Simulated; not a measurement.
CeNiAs in space group P-6m2 (No. 187; Ce on 1e, Ni on 1d, As on 1b), PBE in a plane-wave PAW code, all energies at zero smearing, with the estimated change up to a 700 eV cutoff added, with one set of potentials and settings (totals compare only within such a set). Cell of 3 atoms (1 Ce, 1 Ni, 1 As): -17274.510 eV.

```tsv
element	reference phase	E (eV/atom)
Ce	Fm-3m, 1 atoms in the cell	-6575.5970
Ni	Fm-3m, 1 atoms in the cell, spin-polarised	-5839.7239
As	R-3m, 2 atoms in the cell	-4856.1377
```

Formation energy per atom, worked out: (-17274.510 − 1×(-6575.5970) − 1×(-5839.7239) − 1×(-4856.1377))/3 = -1.017 eV/atom (-98 kJ per mol of atoms), at 0 K, without zero-point energy or fitted corrections.

The workflow started from a Materials Project entry (that database holds measured and hypothetical structures alike); the Crystallography Open Database copy checked does not list it. With Ni and As taken as one species the cell has the higher symmetry P6/mmm, so it may be an ordered model of a mixed-site phase. Its standing as an ambient phase is unchecked. Symmetry was held in the PBE relaxation; its stability against distortions is not shown here. The final state is ferromagnetic, chosen from 4 collinear starts compared on coarse meshes (ties went to the first, and starts can fall back to one state), not a proven ground state. Caveat: open 4f shells can settle in a state that is not the lowest. No Hubbard U is applied. The references are the lowest solids computed at this level, not always the standard phases. Scalar-relativistic: spin–orbit coupling is off unless named, which matters more the heavier the elements.

Potentials: the later of the program's two PAW sets.
